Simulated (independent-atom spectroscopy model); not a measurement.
**X-ray reflectivity of Ir / WO₃ / CoSi₂ / ZnSe / MgO**

Calculated: specular X-ray reflectivity by Parratt recursion with Névot-Croce roughness and Henke factors; no beam divergence or background; θ is the grazing angle of incidence, not 2θ. Photon energy 10000 eV; layers from the top.

```
layer  density (g/cm³)  thickness (nm)  roughness of its top (nm)
   Ir             19.8            10.1                       0.59
  WO₃             6.59            9.16                       0.73
CoSi₂             4.59            1.76                       0.53
 ZnSe             4.58            13.5                       0.46
  MgO             3.58       substrate                       0.72
```

(θ (°), log₁₀ R): (0.070, -0.01), (0.090, -0.01), (0.110, -0.02), (0.130, -0.02), (0.150, -0.02), (0.170, -0.03), (0.190, -0.03), (0.210, -0.03), (0.230, -0.04), (0.250, -0.04), (0.270, -0.05), (0.290, -0.06), (0.310, -0.07), (0.330, -0.08), (0.350, -0.09), (0.370, -0.11), (0.390, -0.13), (0.410, -0.17), (0.430, -0.22), (0.450, -0.29), (0.470, -0.41), (0.490, -0.59), (0.510, -0.85), (0.530, -1.23), (0.550, -1.67), (0.570, -1.91), (0.590, -1.82), (0.610, -1.66), (0.630, -1.55), (0.650, -1.49), (0.670, -1.50), (0.690, -1.55), (0.710, -1.65), (0.730, -1.78), (0.750, -1.95), (0.770, -2.19), (0.790, -2.50), (0.810, -2.84), (0.830, -3.02), (0.850, -2.95), (0.870, -2.81), (0.890, -2.68), (0.910, -2.57), (0.930, -2.51), (0.950, -2.50), (0.970, -2.53), (0.990, -2.58), (1.010, -2.66), (1.030, -2.76), (1.050, -2.90), (1.070, -3.09), (1.090, -3.31), (1.110, -3.53), (1.130, -3.72), (1.150, -3.82), (1.170, -3.82), (1.190, -3.71), (1.210, -3.58), (1.230, -3.49), (1.250, -3.44)

The reflectivity stays below one half from 0.47° on. Away from its ends the grid shows 3 minima deeper than 0.02 in log₁₀ R, and log₁₀ R is -3.4 at 1.25°.
